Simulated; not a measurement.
The relaxed structure here is a generated cell of MgB2: the first start was made by placing the elements on the sites of a structure type, and the end was not matched to a known phase here, so it may be hypothetical. Known forms of MgB2 include space group No. 191.

One starting cell of MgB2 (a generated cell, MgB2 built in the MoSi2 structure type) was relaxed twice with the program (plane waves, PAW, scalar-relativistic): with PBEsol at 420 eV and with PBE at 420 eV. The PBEsol result:

```
CELL_PARAMETERS angstrom
     -1.33242     1.33242     4.17417
      1.33242    -1.33242     4.17417
      1.33242     1.33242    -4.17417
ATOMIC_POSITIONS crystal
  Mg 0.00000 0.00000 0.00000
  B  0.28327 0.28327 0.00000
  B  0.71673 0.71673 0.00000
```

```
quantity                          PBEsol         PBE
--------------------------------  ------  ----------
space group                       I4/mmm      I4/mmm
volume (Å³/atom)                    9.88  (withheld)
a (Å)                              2.665  (withheld)
c (Å)                              8.348  (withheld)
gap (eV, no spin-orbit coupling)    0.00  (withheld)
```

Task: Fill in the PBE column.

Result: 
- volume (Å³/atom), PBE: 10.07
- a (Å), PBE: 2.683
- c (Å), PBE: 8.390
- gap (eV, no spin-orbit coupling), PBE: 0.00

Both levels end in the same structure; PBE's volume is 1.9 % larger. Neither column is exact.

No spin polarisation in the result.

The run could not lose the symmetry of its start, so the end can be a saddle point.

The program is a code for electronic structure.
